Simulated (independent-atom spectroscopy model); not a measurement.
X-ray reflectivity of Pt / Nb / GaAs

Model calculation of the specular X-ray reflectivity by Parratt recursion with Névot-Croce roughness and Henke factors; no beam divergence or background; θ is the grazing angle of incidence, not 2θ. Photon energy 6930.3 eV; layers from the top.

| layer | density (g/cm³) | thickness (nm) | roughness of its top (nm) |
| --- | --- | --- | --- |
| Pt | 19.66 | 19.5 | 0.47 |
| Nb | 8.17 | 14.4 | 0.25 |
| GaAs | 5.32 | substrate | 0.98 |

```csv
θ (°),log₁₀ R
0.08,-0.01
0.11,-0.02
0.14,-0.02
0.17,-0.03
0.2,-0.04
0.23,-0.04
0.26,-0.05
0.29,-0.05
0.32,-0.06
0.35,-0.07
0.38,-0.08
0.41,-0.09
0.44,-0.10
0.47,-0.11
0.5,-0.13
0.53,-0.15
0.56,-0.18
0.59,-0.22
0.62,-0.29
0.65,-0.41
0.68,-0.62
0.71,-0.83
0.74,-0.89
0.77,-0.96
0.8,-1.19
0.83,-1.52
0.86,-1.54
0.89,-1.41
0.92,-1.42
0.95,-1.56
0.98,-1.80
1.01,-2.06
1.04,-2.17
1.07,-2.04
1.1,-1.89
1.13,-1.87
1.16,-2.00
1.19,-2.29
1.22,-2.66
1.25,-2.71
```

The reflectivity stays below one half from 0.65° on. Away from its ends the grid shows 2 minima deeper than 0.02 in log₁₀ R, and log₁₀ R is -2.7 at 1.25°.
